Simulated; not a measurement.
Input file for the program:

Input:
```yaml
crystal:
  lattice:
    - [0.0, 1.7857820866, 1.7857820866]
    - [1.7857820866, 0.0, 1.7857820866]
    - [1.7857820866, 1.7857820866, 0.0]
  atoms:
    - { symbol: C, position: [0.25, 0.25, 0.25] }
    - { symbol: C, position: [0.0, 0.0, 0.0] }
kpoints:
  mp_grid: { grid: [13, 13, 13] }
basis: { xc_grid: 2 }
hamiltonian:
  xc: pbe
  pseudopotentials: { kind: paw }
scf:
  occupations: { method: gaussian, width: 0.01 }
relax:
  f_tol: 0.01
  max_steps: 60
  cell: { stress_tol: 0.03 }
output: { eigenvalues: true }
```

Output (shortened):

```
Pseudopotential: C, paw, valence charge 4
Functional definition: PBE
Crystal: 2 atoms, lattice volume = 11.390 Å³
Basis set: ecut = 420 eV, 229 PW (Γ), exchange–correlation on 36×36×36 points (8 copies of the dense FFT grid, shifted against one another)
Bands: 8, of which v1, the nominal top of the filled ones, is band 4 counted from 1 (3 counted from 0)
Symmetry: 48 space group operations
Space group: Fd-3m (ITA 227), of the structure as read, at distance tolerance 2.2e-5 Å
k-points: 84 of 2197
SCF iter   1: F=—  HF=-501.615619 eV  |F-HF|=—  |Δ(HF+E_count)|=         —  Δρ=1.78e-3  dr2=1.06e-4  ethr=1.77e-3  ⟨swp⟩=5.5  Hψ=4527  notcnv=0
preconditioner: auto → none
SCF iter   2: F=—  HF=-501.615690 eV  |F-HF|=—  |Δ(HF+E_count)|=   7.15e-5  Δρ=9.19e-4  dr2=2.89e-5  ethr=1.32e-6  ⟨swp⟩=2.0  Hψ=1964  notcnv=0
SCF iter   3: F=—  HF=-501.615740 eV  |F-HF|=—  |Δ(HF+E_count)|=   4.96e-5  Δρ=1.41e-4  dr2=1.48e-6  ethr=3.61e-7  ⟨swp⟩=2.0  Hψ=1298  notcnv=0
SCF iter   4: F=—  HF=-501.615739 eV  |F-HF|=—  |Δ(HF+E_count)|=   5.10e-7  Δρ=6.10e-5  dr2=2.40e-7  ethr=1.86e-8  ⟨swp⟩=1.8  Hψ=876  notcnv=0
iter 5 did not close the SCF: its close was put off for the readings that it lacked (scf_convergence_deferred on its scf_iter line)
SCF iter   5: F=-501.615739 eV  HF=-501.615739 eV  |F-HF|=2.50e-10  |Δ(HF+E_count)|=   2.68e-8  Δρ=2.30e-6  dr2=2.05e-10  ethr=3.00e-9  ⟨swp⟩=2.5  Hψ=1012  notcnv=0
SCF iter   6: F=-501.615739 eV  HF=-501.615739 eV  |F-HF|=7.39e-12  |Δ(HF+E_count)|=  3.80e-10  Δρ=2.58e-7  dr2=2.29e-12  ethr=2.56e-12  ⟨swp⟩=1.1  Hψ=1953  notcnv=0
SCF 1 converged in 6 iterations: F = -501.615739 eV  dr2 = 2.29e-12
relax step   1: F+E_penalty+E_count = -501.61573947 eV  Δ(F+E_penalty+E_count) = +0.000e0 eV  max|allowed force component| = 7.401e-17 eV/Å  Δτ_max = 0.0000 Å  P = +0.007 GPa  Ω = 11.390 Å³  (6 SCF iters, dr2 threshold 1.00e-7 eV, accepted)
Crystal: 2 atoms, lattice volume = 11.390 Å³
iter 1 solved again at ethr=2.25e-8 eV; its pass at ethr=3.10e-3 eV (dr2=1.80e-6 eV) is discarded
SCF iter   1: F=—  HF=-501.615740 eV  |F-HF|=—  |Δ(HF+E_count)|=         —  Δρ=2.35e-7  dr2=1.94e-12  ethr=2.25e-8  ⟨swp⟩=3.4  Hψ=6666  notcnv=0
preconditioner: auto → none
SCF iter   2: F=—  HF=-501.615739 eV  |F-HF|=—  |Δ(HF+E_count)|=   1.57e-7  Δρ=1.52e-7  dr2=8.91e-13  ethr=1.00e-12  ⟨swp⟩=2.5  Hψ=1065  notcnv=0
iter 3 did not close the SCF: its close was put off for the readings that it lacked (scf_convergence_deferred on its scf_iter line)
SCF iter   3: F=-501.615739 eV  HF=-501.615739 eV  |F-HF|=5.68e-14  |Δ(HF+E_count)|=  2.84e-12  Δρ=3.27e-8  dr2=4.26e-14  ethr=1.00e-12  ⟨swp⟩=1.0  Hψ=672  notcnv=0
iter 4 did not close the SCF: its close was put off for the readings that it lacked (scf_convergence_deferred on its scf_iter line)
SCF iter   4: F=-501.615739 eV  HF=-501.615739 eV  |F-HF|=1.71e-13  |Δ(HF+E_count)|=  5.68e-14  Δρ=5.23e-9  dr2=1.74e-15  ethr=1.00e-12  ⟨swp⟩=1.0  Hψ=672  notcnv=0
iter 5 did not close the SCF: its close was put off for the readings that it lacked (scf_convergence_deferred on its scf_iter line)
SCF iter   5: F=-501.615739 eV  HF=-501.615739 eV  |F-HF|=1.14e-13  |Δ(HF+E_count)|=  2.84e-13  Δρ=2.62e-9  dr2=4.60e-16  ethr=1.00e-12  ⟨swp⟩=1.0  Hψ=672  notcnv=0
iter 6 did not close the SCF: its close was put off for the readings that it lacked (scf_convergence_deferred on its scf_iter line)
SCF iter   6: F=-501.615739 eV  HF=-501.615739 eV  |F-HF|=0.00e0  |Δ(HF+E_count)|=  1.14e-13  Δρ=7.85e-10  dr2=2.82e-17  ethr=1.00e-12  ⟨swp⟩=1.0  Hψ=672  notcnv=0
SCF iter   7: F=-501.615739 eV  HF=-501.615739 eV  |F-HF|=5.68e-14  |Δ(HF+E_count)|=    0.00e0  Δρ=4.08e-10  dr2=8.78e-18  ethr=1.00e-12  ⟨swp⟩=1.1  Hψ=1687  notcnv=0
SCF 2 converged in 7 iterations: F = -501.615739 eV  dr2 = 8.78e-18
relax step   2: F+E_penalty+E_count = -501.61573947 eV  Δ(F+E_penalty+E_count) = -6.253e-13 eV  max|allowed force component| = 2.776e-17 eV/Å  Δτ_max = 0.0000 Å  P = +0.007 GPa  Ω = 11.390 Å³  stress off target by 7.43e-3 GPa  SCF on the basis re-selected at …
basis re-selected at this cell: Δ(F+E_penalty+E_count) = -6.253e-13 eV, ΔP = +0.000 GPa vs the last step
the relaxation is at rest under the 48 symmetry operations that the run kept from its start: a minimum is not shown …
SCF converged after 7 iterations
Stability not checked: this state was not tested for a lower state beside it, because too few of the mixer's solves of this state at the end of the SCF gave a …
Free energy (F): -501.615739 eV
Harris-Foulkes:  -501.615739 eV  (|F-HF|=5.68e-14)
Internal energy: -501.615739 eV  (E = F + TS)
E sigma→0 (E₀):  -501.615739 eV
Fermi energy:    15.314015 eV
--- Per-component energies (eV) ---
  E_band       = 34.321464
  E_kinetic    = 184.256708
  E_local      = -122.695729  (includes V_loc(G=0)·N_el)
  E_nonlocal   = 53.267351
  E_hartree    = 26.825174
  E_xc         = -97.358881
  E_vxc        = -120.861810  (∫ρ·V_xc dr)
  E_paw        = -198.419015  (= ΣΔE_a)
  E_vpaw       = -13.295422  (= ΣTr[D̂ρ^β])
  E_aug_tail   = 0.000018  (compensation charges beyond the density's cutoff)
  E_ewald      = -347.491366
  E_smearing   =  0.000000  (= −TS)
  E_closure    =  0.000000  (closes the sum)
  Σ components = -501.615739   (vs F -501.615739, Δ=0.00e0)
  [band-id]    e_kinetic+e_local+e_nonlocal+2·e_hartree+e_vxc+e_vpaw+e_augmentation_tail = 34.321465   (vs E_band 34.321464, Δ=2.13e-8)
--- Forces (eV/Å), atoms counted from 1 ---
  atom   1  C      0.00000000     0.00000000     0.00000000
  atom   2  C      0.00000000     0.00000000     0.00000000
  max |Σ_I F_I| component: 3.70e-17 eV/Å
--- Stress (GPa, compression-positive) ---
        0.007425       0.000000       0.000000
        0.000000       0.007425       0.000000
        0.000000       0.000000       0.007425
  P = ⅓ Tr σ = 0.0074 GPa (0.074 kbar)
--- Band table (eV; the first three rows and the last of 84) ---
  k-point 0: bands = ["-8.1812", "13.2436", "13.2436", "13.2436", "18.8262", "18.8262", "18.8262", "26.4292"]
  k-point 1: bands = ["-8.0178", "12.1802", "12.9649", "12.9649", "19.1895", "19.1895", "19.4507", "26.5738"]
  k-point 2: bands = ["-7.5295", "9.9182", "12.3372", "12.3372", "20.0126", "20.0126", "20.4620", "26.9955"]
  k-point 83: bands = ["0.4868", "1.9320", "4.6275", "5.6041", "23.4254", "23.4971", "25.2656", "26.5716"]
--- Relaxed structure (1 steps of the walk, 1 accepted, 1 SCFs on fresh bases) ---
  F+E_penalty+E_count = -501.61573947 eV   max|allowed force component| = 2.776e-17 eV/Å   (the final SCF, on the basis selected at the relaxed cell)
  cell:  # Å, volume = 11.3898 Å³
    - [0.0, 1.7857820866, 1.7857820866]
    - [1.7857820866, 0.0, 1.7857820866]
    - [1.7857820866, 1.7857820866, 0.0]
  atoms:
    - { symbol: C, position: [0.25, 0.25, 0.25] }
    - { symbol: C, position: [0.0, 0.0, 0.0] }
```

Cost: about 1.3 core-seconds (a rough figure) on shared cores.

The cell was relaxed with PBE under the symmetry of its start.

Potentials: the later of the program's two PAW sets.

The program is a plane-wave DFT code.
